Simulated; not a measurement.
The cell whose phonons are given is a generated cell of Bi2Te3: the first start was made by placing the elements on the sites of a structure type, and the end was not matched to a known phase here, so it may be hypothetical. Known forms of Bi2Te3 include space group No. 166.

Phonons of a relaxed structure of Bi2Te3 by density-functional perturbation theory (low response-accuracy setting, no LO–TO term) at Γ and zone-boundary points with q components 0 or ½ of the primitive reciprocal vectors. The numbers are results of PBEsol (plane waves to 420 eV, PAW, scalar-relativistic), not measurements. Γ-centred k-mesh 4×4×4, Fermi–Dirac smearing 0.05 eV. The values are rounded to 5 cm⁻¹; in metals and narrow-gap cells they move by 10 % and more with mesh and smearing.

```yaml
crystal:
  lattice:
    - [3.79278, 2.18976, 3.96951]
    - [-3.79278, 2.18976, 3.96951]
    - [0.00000, -4.37952, 3.96951]
  atoms:
    - { symbol: Te, position: [0.17474, 0.78206, 0.51193] }
    - { symbol: Te, position: [0.51193, 0.17474, 0.78206] }
    - { symbol: Te, position: [0.78206, 0.51193, 0.17474] }
    - { symbol: Bi, position: [0.33463, 0.33463, 0.33463] }
    - { symbol: Bi, position: [0.68569, 0.68569, 0.68569] }
```

Space group R3 (No. 146).

```tsv
q	wavenumbers (cm⁻¹; i marks imaginary)
Γ	0 (×3), 35 (×3), 50, 65 (×2), 80, 105 (×2), 125 (×3)
L (½, 0, 0)	10, 20, 30, 35, 40, 45, 50, 60, 75, 95, 105, 120, 125 (×2), 135
F (½, ½, 0)	10, 20, 25, 40 (×2), 55, 60, 70, 80, 100, 115, 120, 125, 130, 135
T (½, ½, ½)	10i, 20 (×2), 55 (×3), 65 (×2), 85, 115 (×2), 125 (×2), 130, 145
```

The softest mode is slightly imaginary, 8i cm⁻¹, within the 15i cm⁻¹ that we allow for numerical noise: the structure is at the edge of an instability, and these data cannot settle on which side. Other wavevectors were not sampled.

No spin polarisation in the result.
